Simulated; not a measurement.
CuCl (zinc blende, F-43m) at seven volumes, the unnamed program at the PBEsol level (PAW), scaled uniformly. One row is withheld.

| V (Å³/atom) | P (GPa) | gap on the k-mesh (eV) |
|---|---|---|
| 16.838 | 7.56 | 0.77 |
| 17.393 | 4.56 | 0.69 |
| 17.948 | 2.07 | 0.62 |
| 18.504 | 0.00 | 0.55 |
| 19.059 | ? | ? |
| 19.614 | -3.16 | 0.44 |
| 20.169 | -4.34 | 0.39 |

Question: Fit the shown pressures and predict the withheld one.

Answer: Third-order Birch–Murnaghan: P = (3/2)B₀(x^(7/2) − x^(5/2))[1 + (3/4)(B′ − 4)(x − 1)] with x = (V₀/V)^(2/3). Least squares on the six rows gives V₀ = 18.503 Å³/atom, B₀ = 62.87 GPa, B′ = 5.15. At V = 19.059, x = 0.9805 and P = -1.72 GPa. The run itself gave -1.72 GPa.

Question: Do the same for the gap.

Answer: A parabola in y = ln(V/V₀) gives E_g = 0.55 + (-2.1)y + (2)y² eV; at y = 0.0296 that is 0.49 eV. The run gave 0.50 eV.

The PBEsol relaxation kept the symmetry of its start. The run is not spin-polarised.

Potentials: the earlier of the program's two PAW sets. The files were generated under PBE; for other functionals the program regenerates the frozen cores, and for LDA and PBEsol the local potential too.
